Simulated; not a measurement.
A run that asked for the observables at the nuclei.

```yaml
crystal:
  lattice:
    - [6.913548, 0.0, 0.0]
    - [0.0, 13.509318, 0.0]
    - [-5.488272, 0.0, 10.52271]
  atoms:
    - { symbol: K, position: [0.554255, 0.326474, 0.172688] }
    - { symbol: K, position: [0.554255, 0.173526, 0.672688] }
    - { symbol: K, position: [0.445745, 0.673526, 0.827312] }
    - { symbol: K, position: [0.445745, 0.826474, 0.327312] }
    - { symbol: Sn, position: [0.5, 0.0, 0.0] }
    - { symbol: Sn, position: [0.5, 0.5, 0.5] }
    - { symbol: Sn, position: [0.884831, 0.052936, 0.345957] }
    - { symbol: Sn, position: [0.884831, 0.447064, 0.845957] }
    - { symbol: Sn, position: [0.115169, 0.947064, 0.654043] }
    - { symbol: Sn, position: [0.115169, 0.552936, 0.154043] }
    - { symbol: Sb, position: [0.988849, 0.152365, 0.091041] }
    - { symbol: Sb, position: [0.988849, 0.347635, 0.591041] }
    - { symbol: Sb, position: [0.011151, 0.847635, 0.908959] }
    - { symbol: Sb, position: [0.011151, 0.652365, 0.408959] }
    - { symbol: S, position: [0.590689, 0.178895, 0.96577] }
    - { symbol: S, position: [0.590689, 0.321105, 0.46577] }
    - { symbol: S, position: [0.409311, 0.821105, 0.03423] }
    - { symbol: S, position: [0.409311, 0.678895, 0.53423] }
    - { symbol: S, position: [0.923651, 0.976009, 0.128132] }
    - { symbol: S, position: [0.923651, 0.523991, 0.628132] }
    - { symbol: S, position: [0.076349, 0.023991, 0.871868] }
    - { symbol: S, position: [0.076349, 0.476009, 0.371868] }
    - { symbol: S, position: [0.505363, 0.950907, 0.788247] }
    - { symbol: S, position: [0.505363, 0.549093, 0.288247] }
    - { symbol: S, position: [0.494637, 0.049093, 0.211753] }
    - { symbol: S, position: [0.494637, 0.450907, 0.711753] }
    - { symbol: S, position: [0.049896, 0.20099, 0.311483] }
    - { symbol: S, position: [0.049896, 0.29901, 0.811483] }
    - { symbol: S, position: [0.950104, 0.79901, 0.688517] }
    - { symbol: S, position: [0.950104, 0.70099, 0.188517] }
    - { symbol: S, position: [0.087132, 0.900257, 0.440754] }
    - { symbol: S, position: [0.087132, 0.599743, 0.940754] }
    - { symbol: S, position: [0.912868, 0.099743, 0.559246] }
    - { symbol: S, position: [0.912868, 0.400257, 0.059246] }
kpoints:
  mp_grid: { grid: [5, 2, 3] }
scf:
  occupations: { method: fermi_dirac, width: 0.02 }
hamiltonian:
  xc: r2scan
  pseudopotentials: { kind: paw }
output:
  forces: true
  stress: true
  populations: true
  efg:
    quadrupole_moments_barn: { K: 0.0603, Sn: -0.132, Sb: -0.543, S: -0.0694 }
    contact_densities: true
```

The quadrupole moment typed for Sn is that of the 23.9 keV Mössbauer state of ¹¹⁹Sn; the ground state has I = 1/2 and no quadrupole moment.

```sh
dft run input.yaml --threads 1 --pin off --max-ram 3072MiB --backend cpu --events-out ev --progress --plain --runs-dir out
```

(1) How does the run end?

Answers

(1) It stops for lack of memory under the cap. The program says:

```
memory limit exceeded: the `scf loop` phase needs 3.41 GiB against the run's memory maximum of 3.00 GiB; largest carriers: wavefunctions 1.09 GiB, ion tables 0.71 GiB, eigensolver slots 0.31 GiB, projector tables 0.28 GiB, unmodelled-tail allowance 0.28 GiB …
```

Run time: the run behind this (34 atoms in its input) lasted 5 s of wall time on one thread of Arm Neoverse V2. The host was shared, and the program was a development build.
